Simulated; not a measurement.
How far is this Sc3In from the hull?

Computed with an electronic-structure code, DFT PBE, scalar-relativistic, plane waves, PAW. Settings: cutoff 420 eV, Γ-centred meshes spaced at most about 0.3 Å⁻¹, and about 0.25 Å⁻¹ or finer for metals (2π included), Gaussian smearing. Spin is collinear.

Energies over the elements count from the elements' standard structures at the same level, with no fitted energy shifts.

Temperature and zero-point effects are left out. The magnetic state reached may not be the lowest.

The competitors are the elements and 5 reference phases of this chemical system (from databases or known types: Sc2In, Sc3In, ScIn, ScIn2, ScIn3), relaxed at the same level; other known phases may be missing.

The candidate was reached from: random cell.

```
CELL_PARAMETERS angstrom
0.00000 3.59756 3.59756
3.59756 0.00000 3.59756
3.59756 3.59756 0.00000
ATOMIC_POSITIONS crystal
Sc 0.50000 0.50000 0.50000
Sc 0.75000 0.75000 0.75000
Sc 0.25000 0.25000 0.25000
In 0.00000 0.00000 0.00000
```

Q: Is it stable, and against what?

A: Not the lowest form: another structure of the same formula lies lower. Its formation energy is -0.173 eV/atom. The lowest competing phase at this composition is this:

| phase | space group | source | share of atoms | ΔE_f (eV/atom) |
| --- | --- | --- | --- | --- |
| Sc3In | P6_3/mmc (No. 194) | Materials Project | 1.0000 | -0.302 |

The candidate lies 129 meV/atom above this phase (128 meV/atom from unrounded values). The candidate matches no cell in the subsets of the Crystallography Open Database and the Materials Project at hand. It is metastable at best. Whether it is a true minimum wasn't tested by phonons. It has the BiF3 (D0_3) type. It carries parallel moments up to 0.3 μB.
